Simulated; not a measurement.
BAs:
```
BAs
1.0
    6.53375     0.00000     0.00000
    0.00000     3.37944     0.00000
    0.00000     0.00000     5.62096
B As
4 4
Cartesian
  1.04689   0.84486   2.25278
  2.21998   2.53458   5.06326
  5.48686   2.53458   3.36818
  4.31377   0.84486   0.55770
  5.46520   0.84486   2.19967
  4.33542   2.53458   5.01016
  1.06855   2.53458   3.42129
  2.19833   0.84486   0.61081
```

Cartesian axes are those of the cell as given.

Problem. Give the high-frequency dielectric tensor and the Born effective charge tensors of the independent atoms from DFPT, the unnamed program at the LDA level (PAW).

Solution. 
ε∞:
```
9.25  0.00  0.00
0.00  9.30  0.00
0.00  0.00  8.34
```
Z* of atom 1 (B), rows: field, columns: displacement, in e:
```
-0.23   0.00  -0.52
 0.00  -0.41   0.00
-0.25   0.00  -0.31
```
Z* of atom 5 (As), rows: field, columns: displacement, in e:
```
0.23  0.00  0.53
0.00  0.41  0.00
0.36  0.00  0.31
```

Space group Pnma. The start of the workflow was typed in or built on a structure type; neither database checked (COD, Materials Project) lists it. It is not the phase usual at ambient conditions (space group No. 216). Symmetry was held in the LDA relaxation; phonons on a q-mesh show no instability. The volume moved by 23 % from the start of the relaxation. Its formation energy is positive at this level, so the cell may be metastable or incomplete. Scalar-relativistic: spin–orbit coupling is off unless named, which matters more the heavier the elements.

Potentials: the later of the program's two PAW sets.
